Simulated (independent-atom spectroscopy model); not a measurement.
## Angle-resolved photoemission from 0.43 nm Sn on SrTiO₃

Simulated: angle-resolved photoelectron peak ratio of a uniform film on a substrate, with effective attenuation lengths from TPP-2M inelastic mean free paths (nominal band gaps) corrected for elastic scattering by the single-scattering albedo, Dirac-Hartree-Slater cross sections, magic-angle geometry in the dipole approximation. Angles are from the surface normal. Film Sn (6.53 g/cm³) on SrTiO₃ (5.12 g/cm³), photon energy 1486.7 eV, peaks Sn 3d5/2 (film) and O 1s (substrate).

Attenuation lengths: 1.86 nm for the film peak in the film, 1.79 nm for the substrate peak in the film and 1.58 nm in the substrate.

The ratio is R = R∞·[1 − exp(−d/(L_f cos θ))]/exp(−d/(L_s cos θ)), with L_f and L_s the first two lengths and R∞ = 3.855 the ratio of the bulk signals, which holds the third.

```csv
emission angle (°),film/substrate ratio
0,1.01
10,1.03
20,1.08
30,1.19
40,1.37
45,1.51
50,1.69
55,1.94
```
